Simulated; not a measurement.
BaS, in the lowest among the structures calculated here: Fm-3m (No. 225), cF8, rock salt type; a = b = c = 6.428 Å, α = β = γ = 90.00°; S 4a (0.000, 0.000, 0.000); Ba 4b (0.500, 0.500, 0.500). Level of theory: PBE (plane waves to 420 eV, PAW, scalar-relativistic). Element references, the lowest calculated here: Ba (Im-3m), S (Fddd).

### Question
Estimate the formation energy of this Fm-3m form of BaS from the elements that PBE returns for this input.

### Answer
-2.13 eV/atom.

### Question
Is it stable against the other phases calculated?

### Answer
Yes: the most favourable decomposition, BaS → 0.5 Ba + 0.5 BaS2 (BaS2 C2/c, Ba Im-3m), costs 1.04 eV/atom.

### Question
Over what range of chemical potentials is BaS stable among the phases calculated here? Give the corners of its window as Δμ = μ − μ(element).

### Answer
| in equilibrium with | Δμ(Ba) (eV) | Δμ(S) (eV) |
|---|---|---|
| Ba | 0.00 | -4.26 |
| BaS2 | -4.15 | -0.11 |

At every corner Σ nΔμ equals the formation energy, about -4.3 eV per formula unit; the corners carry the error of several atoms' energies, a few 0.01 eV.

Hull of the energies calculated here, no anion corrections, zero temperature, no zero-point energy; an uncalculated phase could lie lower. Values are rounded to 0.01 eV/atom. The compounds carry no spin polarisation.
